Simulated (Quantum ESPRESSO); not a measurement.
Kohn-Sham bands of SiO2 (C222₁)

```xyz
12
Lattice="2.5027 -4.5317 0.0000 2.5027 4.5317 0.0000 0.0000 0.0000 8.1873" Properties=species:S:1:pos:R:3 pbc="T T T"
Si     0.4623    -3.0169     0.5129
Si    -0.4623     3.0169    -3.5808
Si     0.4623     3.0169    -0.5129
Si    -0.4623    -3.0169     3.5808
O     -0.5867    -2.1975    -0.3965
O      0.5867     2.1975     3.6971
O     -0.5867     2.1975     0.3965
O      0.5867    -2.1975    -3.6971
O      0.0000     2.9885    -2.0468
O      0.0000    -2.9885     2.0468
O      1.9481     0.0000     4.0936
O     -1.9481     0.0000     0.0000
```

Cell from Materials Project (mp-7648), symmetrised, no further relaxation. COD (Crystallography Open Database) has the formula in 34 space groups, this one among them (matched by group alone). Level: PBEsol, no spin polarisation, no spin-orbit coupling; pw.x of Quantum ESPRESSO at 68 Ry with PseudoDojo potentials, 4×4×4 k-points, Wannier90. Density: 8×8×4 mesh, cold smearing 0.01 Ry.

### Question
List the Kohn-Sham levels between −8 and 8.6 eV relative to the valence-band maximum at the high-symmetry points, as a band run of pw.x on that density gives them (levels within 2 meV counted together).

### Answer
```csv
point,k (reciprocal lattice),levels (eV)
Γ,0.000 0.000 0.000,"-6.68, -5.99, -5.83, -5.77, -5.60, -5.50, -3.10, -2.67, -2.60, -2.56, -2.51, -2.06, -1.97, -1.94, -1.92, -1.75, -1.36, -1.00, -0.39, -0.14, -0.02, -0.01, 5.59, 7.88, 8.45"
Y,-0.500 0.500 0.000,"-7.82, -7.46, -6.72, -5.71, -5.69, -5.34, -5.30, -3.17, -2.90, -2.89, -2.79, -2.37, -2.28, -2.08, -1.78, -1.74, -1.73, -1.39, -1.06, -0.87, -0.83, -0.72, -0.37, 7.81, 8.03"
C_0,-0.326 0.674 0.000,"-7.28, -6.87, -5.73, -5.47, -5.37, -5.19, -3.22, -3.11, -2.95, -2.84, -2.49, -2.01, -1.87, -1.82, -1.78, -1.48, -1.44, -1.23, -1.11, -0.77, -0.73, -0.27, 8.47"
Σ_0,0.326 0.326 0.000,"-7.28, -6.87, -5.73, -5.47, -5.37, -5.19, -3.22, -3.11, -2.95, -2.84, -2.49, -2.01, -1.87, -1.82, -1.78, -1.48, -1.44, -1.23, -1.11, -0.77, -0.73, -0.27, 8.47"
Z,0.000 0.000 0.500,"-6.27 (×2), -5.72 (×2), -5.63 (×2), -2.68 (×2), -2.59 (×2), -2.44 (×2), -2.01 (×2), -1.89 (×2), -0.85 (×2), -0.56 (×2), 0.00 (×2), 6.44 (×2)"
A_0,0.326 0.326 0.500,"-7.02 (×2), -5.60 (×2), -5.30 (×2), -3.11 (×2), -2.91 (×2), -2.24 (×2), -2.06 (×2), -1.51 (×2), -1.42 (×2), -0.72 (×2), -0.57 (×2)"
E_0,-0.326 0.674 0.500,"-7.02 (×2), -5.60 (×2), -5.30 (×2), -3.11 (×2), -2.91 (×2), -2.24 (×2), -2.06 (×2), -1.51 (×2), -1.42 (×2), -0.72 (×2), -0.57 (×2)"
T,-0.500 0.500 0.500,"-6.94 (×2), -5.63 (×2), -5.42 (×2), -3.02 (×2), -2.72 (×2), -2.33 (×2), -2.11 (×2), -1.82 (×2), -1.12 (×2), -0.75 (×2), -0.60 (×2), 8.17 (×2), 8.40 (×2)"
S,0.000 0.500 0.000,"-7.82, -7.63, -6.45, -5.66, -5.58, -5.28, -5.26, -3.18, -3.06, -2.83, -2.67, -2.60, -2.54, -1.94, -1.92, -1.68, -1.44, -1.38, -1.11, -0.95, -0.75, -0.59, -0.07, 7.92, 7.98"
R,0.000 0.500 0.500,"-6.84 (×2), -5.54 (×2), -5.35 (×2), -3.13 (×2), -2.69 (×2), -2.54 (×2), -1.99 (×2), -1.76 (×2), -1.08 (×2), -0.80 (×2), -0.36 (×2), 8.15 (×2), 8.55 (×2)"
```
